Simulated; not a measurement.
## YB: course of a relaxation

All numbers below come from DFT PBEsol, scalar-relativistic, plane waves, PAW. Run with 420 eV cutoff, 14×14×14 k-mesh, Gaussian smearing of 0.10 eV, no spin polarisation.

What was changed in ScAl: Al → B, Sc → Y on all its sites, cell and atoms relaxed.

Command:

```bash
dft run input.yaml --threads 1 --pin off --max-ram 2560MiB --backend cpu --events-out ev --progress --plain --runs-dir out
```

Input:

```yaml
crystal:
  lattice:
    - [3.2103414465, 0.0, 0.0]
    - [0.0, 3.2103414465, 0.0]
    - [0.0, 0.0, 3.2103414465]
  atoms:
    - { symbol: "Y", position: [0.5, 0.5, 0.5] }
    - { symbol: B, position: [0.0, 0.0, 0.0] }
basis:
  ecutwfc: 420
kpoints:
  mp_grid: { grid: [14, 14, 14] }
hamiltonian:
  xc: pbesol
scf:
  occupations: { method: gaussian, width: 0.1 }
output:
  forces: true
  stress: true
  eigenvalues: true
relax:
  adjacent_minimum: "off"
  f_tol: 0.01
  max_steps: 60
  cell: { stress_tol: 0.1 }
```

F is the free energy. Steps run on the plane waves of an earlier cell, but the last one, and at times one on the way, on a freshly chosen basis, so a repeated geometry can differ a little in energy.

At step 2 the energy rises: a step can overshoot before the optimiser corrects it.

Steps:

| step | F − F(1) (eV) | largest force component (eV/Å) | V (Å³/atom) | P (GPa) |
| --- | --- | --- | --- | --- |
| 1 | 0.0000 | 0.000 | 16.543 | -2.95 |
| 2 | 0.0267 | 0.000 | 15.157 | 6.79 |
| 3 | -0.0093 | 0.000 | 16.098 | -0.23 |
| 4 | -0.0094 | 0.000 | 16.064 | 0.00 |
| 5 | -0.0091 | 0.000 | 16.064 | -0.01 |

Relaxed structure:

```
CELL_PARAMETERS angstrom
3.17902 0.00000 0.00000
0.00000 3.17902 0.00000
0.00000 0.00000 3.17902
ATOMIC_POSITIONS crystal
Y 0.50000 0.50000 0.50000
B 0.00000 0.00000 0.00000
```

It takes space group Pm-3m (No. 221, cubic). The conventional cell has a = 3.179 Å, b = 3.179 Å, c = 3.179 Å, α = 90.00°, β = 90.00°, γ = 90.00°. Y (site symmetry m-3m) is surrounded by 8 B at 2.75 Å. B (site symmetry m-3m) has 8 Y at 2.75 Å as nearest neighbours.

The run converged. Time: 15 s on 1 thread of Intel(R) Xeon(R) Platinum 8375C CPU @ 2.90GHz (Ice Lake) (shared host), peak memory 0.4 GiB.